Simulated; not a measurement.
YTiSi:
```yaml
crystal:
  lattice:
    - [4.01677, 0.00000, 0.00000]
    - [0.00000, 4.01677, 0.00000]
    - [0.00000, 0.00000, 7.69700]
  atoms:
    - { symbol: Y, position: [0.00000, 0.50000, 0.34938] }
    - { symbol: Y, position: [0.50000, 0.00000, 0.65062] }
    - { symbol: Ti, position: [0.00000, 0.00000, 0.00000] }
    - { symbol: Ti, position: [0.50000, 0.50000, 0.00000] }
    - { symbol: Si, position: [0.00000, 0.50000, 0.76630] }
    - { symbol: Si, position: [0.50000, 0.00000, 0.23370] }
```

Relaxed with r²SCAN. The run started spin-polarised and ended ferromagnetic.

Problem. Which orbitals make up the states near the Fermi level at the r²SCAN level (PAW)?

Solution. Within 0.5 eV of the Fermi level: Ti 3d 47 %, Y 4d 36 %, Si 3p 8 %. Projections are on Löwdin-orthogonalised atomic valence shells; empty p or d shells of many metals are not among them.

Problem. Tabulate the density of states.

Solution. States/eV per cell of 6 atoms, in 0.25 eV bins, energy from the Fermi level.

```csv
E (eV),total,Ti 3d,Y 4d,Si 3p
-7.85,2.63,0.13,0.22,0.04
-7.60,5.11,0.36,0.56,0.06
-7.35,4.06,0.35,0.76,0.04
-7.10,0.00,0.00,0.00,0.00
-6.85,0.00,0.00,0.00,0.00
-6.60,0.00,0.00,0.00,0.00
-6.35,0.00,0.00,0.00,0.00
-6.10,0.00,0.00,0.00,0.00
-5.85,0.00,0.00,0.00,0.00
-5.60,0.00,0.00,0.00,0.00
-5.35,0.00,0.00,0.00,0.00
-5.10,0.00,0.00,0.00,0.00
-4.85,0.00,0.00,0.00,0.00
-4.60,0.11,0.01,0.01,0.04
-4.35,0.44,0.04,0.06,0.18
-4.10,1.38,0.13,0.23,0.59
-3.85,3.31,0.40,0.53,1.42
-3.60,3.97,0.54,0.58,1.77
-3.35,3.52,0.53,0.51,1.59
-3.10,2.42,0.48,0.30,1.09
-2.85,2.30,0.53,0.32,1.03
-2.60,2.72,0.61,0.41,1.29
-2.35,3.82,0.75,0.68,1.95
-2.10,6.45,1.27,1.16,3.55
-1.85,8.58,2.18,1.40,4.59
-1.60,4.67,1.50,0.86,2.13
-1.35,2.58,0.89,0.58,1.00
-1.10,2.36,1.03,0.49,0.65
-0.85,7.51,3.78,1.84,0.98
-0.60,6.23,3.18,1.53,0.85
-0.35,6.08,2.73,2.03,0.69
-0.10,3.87,1.64,1.65,0.26
0.15,2.68,1.27,1.09,0.15
0.40,3.43,1.78,1.23,0.17
0.65,5.75,2.65,2.39,0.24
0.90,3.75,2.00,1.34,0.14
1.15,4.04,2.27,1.36,0.15
1.40,4.67,2.60,1.56,0.21
1.65,5.52,3.31,1.58,0.26
1.90,7.27,4.80,1.74,0.28
2.15,8.33,5.87,1.70,0.27
2.40,6.05,4.21,1.26,0.19
2.65,5.67,3.67,1.41,0.20
2.90,5.67,3.19,1.76,0.27
3.15,5.08,2.92,1.45,0.31
3.40,4.54,1.92,1.84,0.33
```

Space group P4/nmm. The workflow started from a Materials Project entry (that database holds measured and hypothetical structures alike); the Crystallography Open Database copy checked does not list it. Whether it is the stable phase at ambient conditions was not checked. The r²SCAN relaxation kept the symmetry of its start; whether a distortion lowers the energy is not shown. Magnetic state: ferromagnetic, the state in which both collinear starts tried on coarse meshes ended, not a proven ground state. Other orbital occupations within this spin state were not tried. Scalar-relativistic: spin–orbit coupling is off unless named, which matters more the heavier the elements.

Potentials: the later of the program's two PAW sets.
